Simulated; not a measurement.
This cell of CaGaGeH (space group P3m1) is off equilibrium:

```yaml
crystal:
  lattice:
    - [4.10178, 0.00000, 0.00000]
    - [-2.05089, 3.55225, 0.00000]
    - [0.00000, 0.00000, 4.65464]
  atoms:
    - { symbol: Ca, position: [0.33333, 0.66667, 0.99699] }
    - { symbol: Ga, position: [0.00000, 0.00000, 0.56266] }
    - { symbol: Ge, position: [0.59552, 0.28125, 0.42358] }
    - { symbol: H, position: [0.00000, 0.00000, 0.93557] }
```

Computed with PBEsol (plane waves to 420 eV, PAW, scalar-relativistic). k mesh 8×8×6 (Γ-centred), Fermi-Dirac smearing 0.05 eV. Energies are smeared free energies. Compression counts positive. As the smearing reaches across the gap at some points, energies and forces of such displacements shift with the k mesh and the smearing. CaGaGeH was relaxed with its symmetry unable to fall.

Q: Predict the force on every atom, in eV/Å.

A: 
```
atom      Fx      Fy      Fz
----  ------  ------  ------
Ca1   -0.093  -0.171  -0.060
Ga2   -2.271  -1.573   0.405
Ge3    2.529   1.888  -0.354
H4    -0.165  -0.144   0.008
```

Q: Give the stress tensor in GPa and the pressure.

A: 
```
    5.3      3.7     -3.3
    3.7     -0.2     -1.9
   -3.3     -1.9      1.1
```
The pressure, a third of the trace, is 2.1 GPa.

Q: In it atom 3 sits (-0.185, -0.185, 0.000) Å away from its relaxed site. What is its energy relative to the relaxed cell?

A: 380 meV/cell.

(For displaced atoms, the force is minus the slope of the energy, and its curvature is a force constant, which sets phonon frequencies.)
